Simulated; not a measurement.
Y3Th

Level of theory: DFT, LDA, scalar-relativistic, no spin polarisation; plane waves to 420 eV with PAW datasets, Γ-centred 10×10×10 mesh, 0.05 eV Gaussian smearing. The datasets are the program's generated set soft_2.

```cif
data_structure
_symmetry_space_group_name_H-M 'P 1'
_symmetry_Int_Tables_number 1
_cell_length_a 6.0683
_cell_length_b 6.0683
_cell_length_c 6.0683
_cell_angle_alpha 130.917
_cell_angle_beta 130.917
_cell_angle_gamma 71.945
_cell_volume 124.80
loop_
_atom_site_label
_atom_site_type_symbol
_atom_site_fract_x
_atom_site_fract_y
_atom_site_fract_z
_atom_site_occupancy
Th1 Th 0.00000 0.00000 0.00000 1
Y1 Y 0.75000 0.25000 0.50000 1
Y2 Y 0.25000 0.75000 0.50000 1
Y3 Y 0.50000 0.50000 0.00000 1
```

The chain of runs began from a structure of the Materials Project database, expanded in volume; all values here are this work's own. Such entries can be computed or ordered models and not known phases.

The pressure at this geometry is -2.3 GPa.

Q: Which orbitals carry the states at the Fermi level, and how many states are there?

A: Within 0.1 eV of it: Y 4d 58 %, Th 6d 25 %, Th 5f 10 % (shares among the projected shells; no valence p shell of Y is among them; no valence p shell of Th is among them). The density of states at the Fermi level is about 6.6 states/eV per cell, averaged over 0.3 eV.

Density of states (tetrahedra, averaged over 0.5 eV; states/eV per cell of 4 atoms; energy in eV from the Fermi level; projections on Löwdin-orthogonalised atomic orbitals, summed over sites):

```
    E  total  Y 4d  Th 5f  Th 6d  Y 5s  Th 7s
-4.60    0.1   0.0    0.0    0.0   0.1    0.0
-4.10    0.4   0.0    0.0    0.0   0.2    0.1
-3.60    0.6   0.0    0.0    0.0   0.3    0.2
-3.10    0.9   0.1    0.0    0.1   0.5    0.2
-2.60    1.4   0.2    0.0    0.2   0.6    0.3
-2.10    3.4   1.3    0.0    0.9   1.0    0.2
-1.60    4.5   2.1    0.0    1.2   0.7    0.3
-1.10    4.9   2.8    0.1    1.4   0.3    0.2
-0.60    5.5   3.2    0.2    1.7   0.1    0.1
-0.10    6.4   3.6    0.5    1.7   0.2    0.1
 0.40    5.5   3.0    0.8    1.1   0.3    0.1
 0.90    7.7   4.3    1.5    1.0   0.5    0.1
 1.40   11.5   4.4    5.2    1.0   0.3    0.1
 1.90    8.9   2.5    5.4    0.6   0.1    0.1
 2.40   12.4   3.8    7.4    0.9   0.1    0.0
 2.90    9.7   3.7    4.5    0.9   0.2    0.1
 3.40    5.1   3.1    0.8    0.8   0.1    0.0
 3.90    4.7   3.3    0.6    0.6   0.1    0.0
```

With 45 valence electrons in the calculation's cell and no magnetic order, the bands, two electrons each, can't all be full or empty: band theory demands a metal. (Only strong correlation, outside this picture, could make a Mott insulator of it.)

For elements this heavy, spin–orbit coupling would shift levels and gaps; it isn't included here.

Time and hardware: the LDA single point behind this (4 atoms in its input) needed 29 s of wall time on 4 threads (processor not recorded). Launch command: `dft run input.yaml --threads 4 --pin off --max-ram 4096MiB --backend cpu --events-out ev --progress --plain --runs-dir out`. The program was a development build.
